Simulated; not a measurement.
Ni (fcc (Cu type)), relaxed and computed with several functionals (plane waves, PAW).

```json
[
 {"functional": "PBEsol", "a (Å)": "___", "spin order and moments (μB)": "___"},
 {"functional": "LDA", "a (Å)": "3.424", "spin order and moments (μB)": "ferromagnetic; net 0.61 per atom; largest site about 0.6"},
 {"functional": "PBE", "a (Å)": "3.519", "spin order and moments (μB)": "ferromagnetic; net 0.64 per atom; largest site about 0.7"},
 {"functional": "r²SCAN+D4", "a (Å)": "3.470", "spin order and moments (μB)": "ferromagnetic; net 0.75 per atom; largest site about 0.8"},
 {"functional": "PBE+D3(BJ)", "a (Å)": "3.479", "spin order and moments (μB)": "ferromagnetic; net 0.63 per atom; largest site about 0.7"},
 {"functional": "r²SCAN", "a (Å)": "3.480", "spin order and moments (μB)": "ferromagnetic; net 0.75 per atom; largest site about 0.8"}
]
```

### Question
Fill in the missing entries.

### Answer

- PBEsol, a (Å): 3.464
- PBEsol, spin order and moments (μB): ferromagnetic; net 0.63 per atom; largest site about 0.7

Spin orders computed, not proven ground states: Ni, fcc (Cu type) with PBEsol ferromagnetic; Ni, fcc (Cu type) with LDA ferromagnetic; Ni, fcc (Cu type) with PBE ferromagnetic; Ni, fcc (Cu type) with r²SCAN+D4 ferromagnetic; Ni, fcc (Cu type) with PBE+D3(BJ) ferromagnetic; Ni, fcc (Cu type) with r²SCAN ferromagnetic. All cells were relaxed under the symmetry of their starts (and spin orders); stability against distortions was not tested throughout.

Potentials: the earlier of the program's two PAW sets. The files were generated under PBE; for other functionals the program regenerates the frozen cores, and for LDA and PBEsol the local potential too.

The program is a plane-wave DFT code.
